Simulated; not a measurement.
Unnamed-code input:

Unnamed-code input:
```yaml
crystal:
  lattice:
    - [0.0, 3.1740191553, 3.1740191553]
    - [3.1740191553, 0.0, 3.1740191553]
    - [3.1740191553, 3.1740191553, 0.0]
  atoms:
    - { symbol: Ag, position: [0.75, 0.75, 0.75] }
    - { symbol: I, position: [0.0, 0.0, 0.0] }
kpoints:
  mp_grid: { grid: [8, 8, 8] }
  band_path:
    path:
      - [[0.0, 0.0, 0.0], [0.5, 0.0, 0.5], [0.625, 0.25, 0.625]]  # Γ-X-U
      - [[0.375, 0.375, 0.75], [0.0, 0.0, 0.0], [0.5, 0.5, 0.5], [0.5, 0.25, 0.75], [0.5, 0.0, 0.5]]  # K-Γ-L-W-X
      - [VBM, CBM]
    npoints: 18
basis: { xc_grid: 2 }
hamiltonian:
  xc: lda
  pseudopotentials: { kind: paw }
scf:
  n_extra_bands: 8
  convergence: { dr2_threshold: 0.0000000001 }
  occupations: { method: fixed }
checkpoint: { write: static.run }
output:
  forces: true
  stress: true
  eigenvalues: true
  cutoff_correction: 700 eV
  dos:
    e_range: [-15.0, 12.0]
    de: 0.05
    nscf_kmesh: { grid: [11, 11, 11] }
    projected: { site_lists: { cell: [Ag, I] } }
```

Output (shortened):

```
Pseudopotentials: kind: paw
Pseudopotential: Ag, paw, valence charge 19
Pseudopotential: I, paw, valence charge 17
Functional definition: SPW92
Crystal: 2 atoms, lattice volume = 63.953 Å³
Basis set: ecut = 420 eV, 1243 PW (Γ), exchange–correlation on 64×64×64 points (8 copies of the dense FFT grid, shifted against one another)
Bands: 26, of which v1, the nominal top of the filled ones, is band 18 counted from 1 (17 counted from 0)
Symmetry: 24 space group operations
Space group: F-43m (ITA 216), of the structure as read, at distance tolerance 4.0e-5 Å
k-points: 29 of 512 (time reversal used)
PAW frozen core: Ag, regenerated for the run's functional, and the local potential with it
PAW frozen core: I, regenerated for the run's functional, and the local potential with it
Initial wavefunctions: pseudopotential atomic-orbital guess
Eigensolver: davidson
Functional: x = slater, c = lda
SCF iter   1: F=—  HF=-14814.317086 eV  |F-HF|=—  |Δ(HF+E_count)|=         —  Δρ=7.41e-3  dr2=2.69e-2  ethr=1.77e-3  ⟨swp⟩=5.1  Hψ=2947  notcnv=0  defer=170
all-band conjugate gradients solve this SCF's bands
preconditioner: auto → none
SCF iter   2: F=—  HF=-14814.310448 eV  |F-HF|=—  |Δ(HF+E_count)|=   6.64e-3  Δρ=3.66e-3  dr2=5.68e-3  ethr=7.48e-5  ⟨swp⟩=2.4  Hψ=1532  notcnv=0  defer=170
SCF iter   3: F=—  HF=-14814.309063 eV  |F-HF|=—  |Δ(HF+E_count)|=   1.38e-3  Δρ=1.63e-3  dr2=7.50e-4  ethr=1.58e-5  ⟨swp⟩=2.8  Hψ=1182  notcnv=0  defer=171
SCF iter   4: F=—  HF=-14814.308963 eV  |F-HF|=—  |Δ(HF+E_count)|=   1.01e-4  Δρ=5.14e-4  dr2=7.38e-5  ethr=2.08e-6  ⟨swp⟩=2.1  Hψ=844  notcnv=0  defer=170
SCF iter   5: F=—  HF=-14814.308953 eV  |F-HF|=—  |Δ(HF+E_count)|=   1.00e-5  Δρ=5.10e-5  dr2=1.10e-6  ethr=2.05e-7  ⟨swp⟩=1.9  Hψ=935  notcnv=0  defer=169
SCF iter   6: F=—  HF=-14814.308958 eV  |F-HF|=—  |Δ(HF+E_count)|=   5.77e-6  Δρ=1.27e-5  dr2=7.49e-8  ethr=3.04e-9  ⟨swp⟩=2.0  Hψ=897  notcnv=0  defer=169
SCF iter   7: F=—  HF=-14814.308958 eV  |F-HF|=—  |Δ(HF+E_count)|=   1.90e-8  Δρ=3.58e-6  dr2=7.08e-9  ethr=2.08e-10  ⟨swp⟩=2.6  Hψ=1088  notcnv=0  defer=169
SCF iter   8: F=-14814.308958 eV  HF=-14814.308958 eV  |F-HF|=7.82e-11  |Δ(HF+E_count)|=   2.24e-9  Δρ=4.08e-7  dr2=8.05e-11  ethr=1.00e-12  ⟨swp⟩=11.0  Hψ=5307  notcnv=0
SCF 1 converged in 8 iterations: F = -14814.308958 eV  dr2 = 8.05e-11
NSCF: frozen V_eff on 16 k-points
NSCF: frozen V_eff on 14 k-points
NSCF: frozen V_eff on 2 k-points
NSCF: frozen V_eff on 2 k-points
NSCF: frozen V_eff on 2 k-points
NSCF: frozen V_eff on 2 k-points
NSCF: frozen V_eff on 2 k-points
NSCF: frozen V_eff on 129 k-points
NSCF: frozen V_eff on 56 k-points
SCF converged after 8 iterations
Free energy (F): -14814.308958 eV
Harris-Foulkes:  -14814.308958 eV  (|F-HF|=7.82e-11)
Internal energy: -14814.308958 eV  (E = F + TS)
E sigma→0 (E₀):  -14814.308958 eV
Estimated correction to a cutoff of 700 eV: -0.003120 eV
Fermi energy:    7.537503 eV
--- Per-component energies (eV) ---
  E_band       = -763.439733
  E_kinetic    = 718.898658
  E_local      = -5368.286577  (includes V_loc(G=0)·N_el)
  E_nonlocal   = 3.268138
  E_hartree    = 2540.829609
  E_xc         = -310.120726
  E_vxc        = -362.185553  (∫ρ·V_xc dr)
  E_paw        = -8432.800926  (= ΣΔE_a)
  E_vpaw       = -836.794628  (= ΣTr[D̂ρ^β])
  E_aug_tail   = 0.000339  (compensation charges beyond the density's cutoff)
  E_ewald      = -3967.603496
  E_core_change = 1.506023  (= ΣΔE_core)
  E_smearing   =  0.000000  (= −TS)
  E_closure    = 0.000000  (closes the sum)
  Σ components = -14814.308958   (vs F -14814.308958, Δ=0.00e0)
  [band-id]    e_kinetic+e_local+e_nonlocal+2·e_hartree+e_vxc+e_vpaw+e_augmentation_tail = -763.440405   (vs E_band -763.439733, Δ=-6.72e-4)
--- Forces (eV/Å), atoms counted from 1 ---
  atom   1  Ag     0.00000000     0.00000000     0.00000000
  atom   2  I      0.00000000     0.00000000     0.00000000
  max |Σ_I F_I| component: 2.31e-17 eV/Å
--- Stress (GPa, compression-positive) ---
        0.000113       0.000000       0.000000
        0.000000       0.000113       0.000000
        0.000000       0.000000       0.000113
  P = ⅓ Tr σ = 0.0001 GPa (0.001 kbar)
  The stress holds the Pulay correction. Without it, at fixed plane waves, as pw.x and ABINIT print it: P = -0.0271 GPa
  The stress includes an estimate of the error left by incomplete SCF convergence (largest component 0.0004 GPa).
--- Band table (eV; the first three rows and the last of 29) ---
  k-point 0: bands = ["-83.1831", "-46.7641", "-46.7641", "-46.7641", "-37.4735", "-37.4735", "-37.4735", "-37.4683", "-37.4683", "-5.7719", "2.8545", "2.8545", "2.8545", "4.1127", "4.1127", "7.5375", "7.5375", "7.5375", "8.5951", "13.0773", "13.0773", "13.0773", "16.2060", "17.7926", "17.7926", "18.3271"]
  k-point 1: bands = ["-83.1831", "-46.7641", "-46.7641", "-46.7641", "-37.4736", "-37.4735", "-37.4735", "-37.4683", "-37.4683", "-5.7231", "2.8208", "2.8846", "2.8846", "4.1078", "4.1078", "6.7314", "7.4083", "7.4083", "9.2970", "12.8489", "13.2685", "13.2685", "16.8693", "17.0044", "17.0044", "18.0390"]
  k-point 2: bands = ["-83.1831", "-46.7642", "-46.7641", "-46.7641", "-37.4738", "-37.4735", "-37.4735", "-37.4683", "-37.4683", "-5.6012", "2.7738", "2.9547", "2.9547", "4.1076", "4.1076", "5.6045", "7.1110", "7.1110", "9.9379", "13.0691", "13.5775", "13.5775", "16.6179", "16.7737", "16.7737", "19.6571"]
  k-point 28: bands = ["-83.1831", "-46.7642", "-46.7642", "-46.7641", "-37.4740", "-37.4737", "-37.4735", "-37.4683", "-37.4682", "-5.3010", "2.8994", "3.1134", "3.4090", "4.0368", "4.3565", "4.4925", "5.0362", "5.6697", "12.3453", "12.5237", "13.7624", "14.3600", "17.6715", "19.1723", "19.4931", "19.6262"]
  band table: 26 of 26 bands, residual norms ≤ 1.0e-3 eV
```

Cost: roughly 29 core-seconds on shared cores.

The cell was relaxed with LDA under the symmetry of its start; phonons on a q-mesh show no instability. No spin polarisation was allowed. Scalar-relativistic: spin–orbit coupling is off unless named, which matters more the heavier the elements.

Potentials: the later of the program's two PAW sets.

The unnamed code is a plane-wave DFT program.
